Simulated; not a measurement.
Nb2AlB2 (P-6m2), relaxed and computed with several functionals (plane waves, PAW).

| functional | a (Å) | c (Å) | V (Å³/atom) | ΔH_f (eV/atom) | B₀ by P(V) fit (GPa) |
|---|---|---|---|---|---|
| PBEsol | 3.097 | 7.534 | 12.51 | -0.67 | 191 |
| r²SCAN | ___ | ___ | ___ | ___ | ___ |
| PBE | 3.117 | 7.597 | 12.78 | -0.64 | 182 |

Problem. Complete the blanks.

Solution. 
- r²SCAN, a (Å): 3.107
- r²SCAN, c (Å): 7.584
- r²SCAN, V (Å³/atom): 12.68
- r²SCAN, ΔH_f (eV/atom): -0.67
- r²SCAN, B₀ by P(V) fit (GPa): 190

Typed or built starts, not in the databases checked: Nb2AlB2, P-6m2 (Nb on 2h, Al on 1a, B on 1b, B on 1f). All cells were relaxed under the symmetry of their starts (and spin orders); stability against distortions was not tested throughout. Named crystals with no word on spin ran without spin polarisation. Scalar-relativistic: spin–orbit coupling is off unless named, which matters more the heavier the elements.

Potentials: the earlier of the program's two PAW sets. The files were generated under PBE; for other functionals the program regenerates the frozen cores, and for LDA and PBEsol the local potential too.

The program is a plane-wave DFT code.

Formation energies count from the lowest solids of the elements computed at the same level, not from gases.
